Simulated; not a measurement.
AlBN2 in space group P3m1 (No. 156; B on 1b, N on 1b, Al on 1c, N on 1c), the unnamed program at the PBEsol level (PAW). The conduction-band minimum lies at K, with 2 equivalent valleys. Second derivatives d²E/dk² of the lowest band at one valley (eV·Å²), along Cartesian directions:

| direction | d²E/dk² |
|---|---|
| [100] | 12.32 |
| [010] | 12.32 |
| [001] | 21.93 |
| [110] | 12.32 |
| [101] | 17.12 |
| [011] | 17.12 |

### Question
Find the principal effective masses, the density-of-states mass and the conductivity mass.

### Answer
Off-diagonal terms follow from H_xy = H[110] − (H_xx + H_yy)/2, and m*/mₑ = 7.620 eV·Å² over each eigenvalue: 0.35, 0.62, 0.62. One valley's DOS mass (m₁m₂m₃)^(1/3) = 0.51, conductivity mass 3/(Σ 1/mᵢ) = 0.49 mₑ.

### Question
What effective density of states Nc follows at 300 K for parabolic valleys?

### Answer
Nc = 2.509e19 × 2 × (0.51)^(3/2) ≈ 1.8e19 cm⁻³.

### Question
With the computed static dielectric constant 10.4 (mean of the diagonal), estimate a hydrogenic donor's binding energy and radius.

### Answer
E = 13.606 eV × 0.49/10.4² ≈ 62 meV; a = 0.529 Å × ε/m* ≈ 11 Å. Semilocal masses tend to be too small when the gap is underestimated.

The start of the workflow was typed in or built on a structure type; neither database checked (COD, Materials Project) lists it. Its standing as an ambient phase is unchecked. The cell was relaxed with PBEsol under the symmetry of its start; whether a distortion lowers the energy is not shown.

Potentials: the earlier of the program's two PAW sets. The files were generated under PBE; for other functionals the program regenerates the frozen cores, and for LDA and PBEsol the local potential too.
